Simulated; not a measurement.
## ThGe₃ in the TiAl3-type structure

Level of theory: DFT, PBE, scalar-relativistic, no spin polarisation; plane waves to 420 eV with PAW datasets, Γ-centred 12×12×12 mesh, 0.05 eV Gaussian smearing. The datasets are the program's generated set soft_2.

```cif
data_structure
_symmetry_space_group_name_H-M 'I4/mmm'
_symmetry_Int_Tables_number 139
_cell_length_a 4.2452
_cell_length_b 4.2452
_cell_length_c 9.7478
_cell_angle_alpha 90.000
_cell_angle_beta 90.000
_cell_angle_gamma 90.000
_cell_volume 175.68
loop_
_atom_site_label
_atom_site_type_symbol
_atom_site_symmetry_multiplicity
_atom_site_Wyckoff_symbol
_atom_site_fract_x
_atom_site_fract_y
_atom_site_fract_z
_atom_site_occupancy
Th1 Th 2 a 0.00000 0.00000 0.00000 1
Ge1 Ge 2 b 0.50000 0.50000 0.00000 1
Ge2 Ge 4 d 0.00000 0.50000 0.25000 1
```

This is a trial structure made by placing the elements on a prototype's sites, so it needn't be the stable form.

The cell above was scaled in volume, and shape and atoms were relaxed at each volume within its symmetry. Energies are counted from the cell above.

The cell is relaxed to zero pressure at this level.

```
V (Å³/atom)  ΔE (meV/atom)  P (GPa)
      20.75           16.5      4.8
      21.08            8.2      3.3
      21.52              ?        ?
      21.96            0.0     -0.1
      22.40            2.4     -1.6
      22.84            8.5     -2.9
      23.50           24.1     -4.6
      24.16           46.1     -6.1
```

(1) Fill in the withheld row.

(2) What do the points give for the equilibrium volume, the bulk modulus and its pressure derivative (third-order Birch–Murnaghan)?

Answers:

(1) ΔE (meV/atom): 1.8, P (GPa): 1.5.

(2) V0 = 21.92 Å³/atom, B0 = 77 GPa, B0′ = 4.4.

B0·V0 = 77.3 GPa × 21.92 Å³ = 10.57 eV/atom sets the scale: near the minimum ΔE ≈ ½ B0 V0 x², with x = V/V0 − 1, and a pressure of 0.8 GPa squeezes the volume by about 1 %. At the ends of the curve: x = −5.3 % predicts 15.0 meV/atom and the run gives 16.5; x = +10.2 % predicts 55.0 meV/atom and the run gives 46.1. The curve is steeper than the parabola on the compressed side and flatter on the expanded side: the bulk modulus rises with pressure.

These numbers lack spin–orbit coupling. The run is a metal.

Wall time of the runs with 4 atoms in the input, where recorded: PBE fixed-volume relaxation (7 runs), 42 to 55 s each; PBE single point, 74 s. They ran on 2 threads of Arm Neoverse V1. Launch command: `dft run input.yaml --threads 2 --pin off --max-ram 3072MiB --backend cpu --events-out ev --progress --plain --runs-dir out`. Each time covers all that its run computed. The hosts were shared with other jobs. The program was a development build.
